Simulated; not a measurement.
In DFT-PBEsol with PAW potentials, NbSnSe in the tetragonal phase (P4/nmm; Nb on 2c, Sn on 2a, Se on 2c) relaxes to a = 3.885 Å, c = 7.923 Å. Against the elements it lies at -21 kJ/mol of atoms, with no fitted shifts.

Electronic character: metallic (no gap). Gap from PBEsol with spin–orbit coupling: none (metallic). The magnetic state found is non-magnetic (starting moments vanished).

The bulk modulus is 118 GPa. The highest mode at Γ lies at 241 cm⁻¹.

The start of the workflow was typed in or built on a structure type; neither database checked (COD, Materials Project) lists it. Whether it is the stable phase at ambient conditions was not checked. The PBEsol relaxation kept the symmetry of its start; its stability against distortions is not shown here. The workflow began spin-polarised and lost its moments. The volume moved by -19 % from the start of the relaxation. As this level gives no gap, phonon frequencies hold no LO–TO term and depend on the k-mesh and smearing (Fermi–Dirac, 0.1 eV here). The references are the lowest solids computed at this level, not always the standard phases. Scalar-relativistic: spin–orbit coupling is off unless named, which matters more the heavier the elements.

Potentials: the earlier of the program's two PAW sets. The files were generated under PBE; for other functionals the program regenerates the frozen cores, and for LDA and PBEsol the local potential too.
